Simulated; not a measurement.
PtSe2, in the lowest of the structures calculated here: P-3m1 (No. 164), hP3, CdI2 type; a = b = 3.7610 Å, c = 4.8611 Å, α = β = 90.00°, γ = 120.00°; Pt 1a (0.000, 0.000, 0.000); Se 2d (0.667, 0.333, 0.261). Calculation: PBEsol (plane waves to 420 eV, PAW, scalar-relativistic). Element references, the lowest calculated here: Pt (Fm-3m), Se (P3₁21).

Total energies (eV/atom, σ → 0; comparable only within this code, potentials and settings):

```csv
phase,E (eV/atom)
PtSe2 (P-3m1),-7744.490
Pt (Fm-3m),-12383.821
Se (P3₁21),-5424.207
```

What is the formation energy of this P-3m1 form of PtSe2 from the elements?

E_f = -7744.490 − [1 × (-12383.821) + 2 × (-5424.207)] / 3 = -0.41 eV/atom (-1.2 eV per formula unit).

Static energies, no anion corrections, no zero-point energy. Values are rounded to 0.01 eV/atom. Spin-orbit coupling is missing from these energies, which matters for elements this heavy. The compounds carry no spin polarisation.
